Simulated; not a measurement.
## AlRu, first-principles data

AlRu:
```yaml
crystal:
  lattice:
    - [0.00000, 2.46892, 2.46892]
    - [2.46892, 0.00000, 2.46892]
    - [2.46892, 2.46892, 0.00000]
  atoms:
    - { symbol: Ru, position: [0.00000, 0.00000, 0.00000] }
    - { symbol: Al, position: [0.50000, 0.50000, 0.50000] }
```

Space group Fm-3m (No. 225), rock salt; conventional cell a = 4.9378 Å, b = 4.9378 Å, c = 4.9378 Å, α = 90.00°, β = 90.00°, γ = 90.00°.

Method: the unnamed program at the r²SCAN level (PAW). The cell and atoms are relaxed at this level. Other levels are named where they apply.

### Cell and energy

```
Item                                                         Result
-----------------------------------------------------  ------------
Volume per atom                                            15.05 Å³
Density                                                  7.06 g/cm³
Formation energy from the elements (no fitted shifts)  0.16 eV/atom
```

### Electronic structure

```
Item                                                                        Value
------------------------------------  -------------------------------------------
Electronic character                                            metallic (no gap)
Density of states at the Fermi level  1.0 states/eV per atom (mean over ±0.08 eV)
Gap with spin–orbit coupling                                      none (metallic)
```

### Mechanics

```
Property                                                                Value
-------------------------------------  --------------------------------------
Bulk modulus (Birch–Murnaghan fit)                                    155 GPa
Pressure derivative B′                                                    4.3
Elastic constants (relaxed ions, GPa)      C11 = 336, C12 = 63.7, C44 = -80.5
Mechanical stability                   unstable (C has a negative eigenvalue)
```

### Charges

```
Item                          Value
-------------  --------------------
Bader charges  Ru -1.68, Al +1.68 e
```

The start of the workflow was typed in or built on a structure type; neither database checked (COD, Materials Project) lists it. COD files the formula under space group No. 221, so this rock-salt cell is a hypothetical model. Symmetry was held in the r²SCAN relaxation. The run is not spin-polarised. Its formation energy is positive at this level, so the cell is unstable against the elements. With C44 negative it is not metastable either: a shear lowers its energy. As this level gives no gap, shear constants depend on the k-mesh and smearing (Fermi–Dirac, 0.1 eV here). The references are the lowest solids computed at this level, not always the standard phases. Spin–orbit coupling is left out wherever it is not named.

Potentials: the later of the program's two PAW sets.
